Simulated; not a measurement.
The calculation used DFT PBE, scalar-relativistic, plane waves, PAW. All cells share a 420 eV cutoff and Γ-centred k meshes spaced at most about 0.3 Å⁻¹ (about 0.25 or finer for metals, 2π included). Collinear spin in cells that started with moments and kept them past the coarse steps, no spin elsewhere.

All energies are static (0 K, no zero-point motion). All come from trial cells, and lower structures may exist.

Question: These unrelaxed guesses for CrCoGe are each relaxed within their symmetry. Order them by the energy at which they end, lowest first.
A.

```cif
data_structure
_symmetry_space_group_name_H-M 'P4/mmm'
_symmetry_Int_Tables_number 123
_cell_length_a 2.7803
_cell_length_b 2.7803
_cell_length_c 6.6210
_cell_angle_alpha 90.000
_cell_angle_beta 90.000
_cell_angle_gamma 90.000
_cell_volume 51.18
loop_
_atom_site_label
_atom_site_type_symbol
_atom_site_symmetry_multiplicity
_atom_site_Wyckoff_symbol
_atom_site_fract_x
_atom_site_fract_y
_atom_site_fract_z
_atom_site_occupancy
Cr1 Cr 1 d 0.50000 0.50000 0.50000 1
Co1 Co 1 a 0.00000 0.00000 0.00000 1
Ge1 Ge 1 b 0.00000 0.00000 0.50000 1
```

B.

```cif
data_structure
_symmetry_space_group_name_H-M 'Immm'
_symmetry_Int_Tables_number 71
_cell_length_a 3.7215
_cell_length_b 4.0792
_cell_length_c 5.2490
_cell_angle_alpha 90.000
_cell_angle_beta 90.000
_cell_angle_gamma 90.000
_cell_volume 79.68
loop_
_atom_site_label
_atom_site_type_symbol
_atom_site_symmetry_multiplicity
_atom_site_Wyckoff_symbol
_atom_site_fract_x
_atom_site_fract_y
_atom_site_fract_z
_atom_site_occupancy
Cr1 Cr 2 c 0.00000 0.00000 0.50000 1
Co1 Co 2 b 0.50000 0.00000 0.00000 1
Ge1 Ge 2 a 0.00000 0.00000 0.00000 1
```

Answer: B (ends in Immm, 0 meV/atom), A (ends in P4/mmm, 69 meV/atom). Even the lowest end lies +0.84 eV/atom against the elements.

The magnetic state reached may not be the lowest. Cells relaxed within their symmetry can be saddle points. The part of the Crystallography Open Database at hand lists CrCoGe in space group No. 194, which no cell shown has. Some structure types and database cells were kept out of the candidates from the start, so a known form may be missing.

Time and hardware: of two of the runs behind this (PBE cell relaxation; inputs of 3 atoms), the shorter took 29 s of wall time and the longer 2.5 min, on 1 to 4 threads of AMD EPYC 9R45 (Zen 5) or Intel Xeon Platinum 8488C (Sapphire Rapids). Launch command of the longer: `dft run input.yaml --threads 1 --pin off --max-ram 2560MiB --backend cpu --events-out ev --progress --plain --runs-dir out`. The hosts were shared, and the program was a development build.
